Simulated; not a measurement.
# ScAl2 and its competing phases

Method: DFT PBE, scalar-relativistic, plane waves, PAW. All cells share a 420 eV cutoff and Γ-centred k meshes spaced at most about 0.3 Å⁻¹ (about 0.25 or finer for metals, 2π included). No spin polarisation.

Formation energies are uncorrected and refer to the elements' standard structures at the same level.

These are static total energies at zero pressure.

The competitors are the elements and 5 reference phases of this chemical system (from databases or known types: Sc2Al, Sc3Al, ScAl, ScAl2, ScAl3), relaxed at the same level; other known phases may be missing.

The candidate was reached from: random cell.

```
CELL_PARAMETERS angstrom
2.95256 0.00000 0.00000
0.00000 2.95256 0.00000
0.00000 0.00000 6.92931
ATOMIC_POSITIONS crystal
Sc 0.00000 0.00000 0.50000
Al 0.50000 0.50000 0.19014
Al 0.50000 0.50000 0.80986
```

Task: Is it stable, and against what?

Result: Not the lowest form: another structure of the same formula lies lower. Its formation energy is -0.142 eV/atom. The lowest competing phase at this composition is this:

```tsv
phase	space group	source	share of atoms	ΔE_f (eV/atom)
ScAl2	Fd-3m (No. 227)	Materials Project	1.0000	-0.483
```

The candidate lies 0.34 eV/atom above this phase. The candidate matches no cell in the subsets of the Crystallography Open Database and the Materials Project at hand. The margin is far too high for a likely synthesis. Shaken at random and relaxed again it fell by 55 meV/atom, so it probably isn't a firm minimum.
